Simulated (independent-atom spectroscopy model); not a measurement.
## Ion backscattering of Dy₃NiPd₂

Material: Dy₃NiPd₂, density 9.898 g/cm³ (from a DFT-relaxed cell). Simulated ion backscattering from a thin film (Rutherford cross sections with L'Ecuyer screening, mean atomic weights, no energy loss or resonances); ideal resolution, and atoms about as light as the ion give no peak.

Conditions: 2 MeV ⁴He ions, scattering angle 165°.

| energy (keV) | assignment | relative intensity | kinematic factor | cross section (b/sr) |
| --- | --- | --- | --- | --- |
| 1529 | Ni | 6.0 | 0.7645 | 1.04 |
| 1725 | Pd | 32.5 | 0.8625 | 2.81 |
| 1815 | Dy | 100.0 | 0.9077 | 5.76 |

Task: How do the shares of the listed intensity compare with the atomic fractions?

Result: Dy: 72.2 % of the intensity, 50.0 % of the atoms; Pd: 23.5 % of the intensity, 33.3 % of the atoms; Ni: 4.3 % of the intensity, 16.7 % of the atoms. The Rutherford cross section grows roughly as Z².
